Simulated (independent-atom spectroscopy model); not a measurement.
**Microprobe k-ratios of Sc₂Al**

Material: Sc₂Al, density 3.039 g/cm³ (from a DFT-relaxed cell). Simulated microprobe data: single-scattering Monte Carlo (8000 tracks, Dirac elastic cross sections, Joy-Luo stopping), k-ratios against notional pure-element standards, absorption on the way out, no fluorescence or Coster-Kronig feeding. H to Be give no line.

Beam 10 keV at normal incidence, take-off angle 52.5°.

| line | mass share (%) | k-ratio | k / mass fraction | escaping fraction | mean depth (nm) |
| --- | --- | --- | --- | --- | --- |
| Sc Kα | 76.9 | 0.750 | 0.97 | 0.99 | 220 |
| Al Kα | 23.1 | 0.216 | 0.94 | 0.85 | 290 |

Run: 0.55 s of CPU time on 1 thread of Intel(R) Xeon(R) Processor @ 2.60GHz (shared host), peak memory 0.87 GiB. The time includes the standards where they had not yet been cached.
